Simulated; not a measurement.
FeBiO₃:
```
FeBiO3
1.0
    5.20194     0.00000     0.00000
    0.00000     5.20194     0.00000
    0.00000     0.00000     4.76704
Fe Bi O
2 2 6
Cartesian
  0.00000   0.00000   2.26335
  2.60097   2.60097   2.26335
  0.00000   2.60097   0.19421
  2.60097   0.00000   0.19421
  2.60097   2.60097   4.09754
  0.00000   0.00000   4.09755
  1.30049   3.90146   1.58959
  1.30049   1.30049   1.58959
  3.90146   1.30049   1.58959
  3.90146   3.90146   1.58959
```
The run started spin-polarised and ended antiferromagnetic, with opposite moments on the two Fe atoms (C-type).

x, y and z are the axes in which the lattice vectors are written.

Problem. Give the high-frequency dielectric tensor and the Born effective charge tensors of the independent atoms from DFPT, plane-wave PAW PBEsol.

Solution. 
ε∞:
```
10.7  0.00  0.00
0.00  10.7  0.00
0.00  0.00  8.48
```
Z* of atom 1 (Fe), rows: field, columns: displacement, in e:
```
2.95  0.00  0.00
0.00  2.95  0.00
0.00  0.00  3.97
```
Z* of atom 3 (Bi), rows: field, columns: displacement, in e:
```
5.41  0.00  0.00
0.00  5.41  0.00
0.00  0.00  3.62
```
Z* of atom 5 (O), rows: field, columns: displacement, in e:
```
-2.51   0.00   0.00
 0.00  -2.51   0.00
 0.00   0.00  -3.33
```
Z* of atom 7 (O), rows: field, columns: displacement, in e:
```
-2.92  -0.27   0.00
-0.27  -2.92   0.00
 0.00   0.00  -2.13
```

Space group P4mm. The first step of the workflow began from a Materials Project structure, measured or hypothetical; the Crystallography Open Database copy checked does not list it. It is not the phase usual at ambient conditions (space group No. 161). Symmetry was held in the PBEsol relaxation, as lowered by the spin order; its stability against distortions is not shown here. Spin order of the final state: antiferromagnetic, chosen from 5 collinear starts compared on coarse meshes (ties went to the first, and starts can fall back to one state), not a proven ground state. No Hubbard U is applied. Spin–orbit coupling is left out wherever it is not named.

Potentials: the later of the program's two PAW sets.
